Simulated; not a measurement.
Input:

MoRu:
```yaml
crystal:
  lattice:
    - [0.00000, 2.52159, 2.52159]
    - [2.52159, 0.00000, 2.52159]
    - [2.52159, 2.52159, 0.00000]
  atoms:
    - { symbol: Ru, position: [0.00000, 0.00000, 0.00000] }
    - { symbol: Mo, position: [0.50000, 0.50000, 0.50000] }
```

This is the PBEsol-relaxed structure.

Question: All from PBEsol (plane waves, PAW), unless another level is named. Estimate the formation energy from the elements (no fitted shifts).

Answer: 91 kJ/mol of atoms.

Question: And the gap with spin–orbit coupling?

Answer: none (metallic).

Space group Fm-3m (rock salt). The start of the workflow was typed in or built on a structure type; neither database checked (COD, Materials Project) lists it. Whether it is the stable phase at ambient conditions was not checked. Symmetry was held in the PBEsol relaxation. At this level the phase is mechanically unstable. No spin polarisation was allowed. Its formation energy is positive at this level, so the cell may be metastable or incomplete. The references are the lowest solids computed at this level, not always the standard phases. Scalar-relativistic: spin–orbit coupling is off unless named, which matters more the heavier the elements.

Potentials: the earlier of the program's two PAW sets. The files were generated under PBE; for other functionals the program regenerates the frozen cores, and for LDA and PBEsol the local potential too.
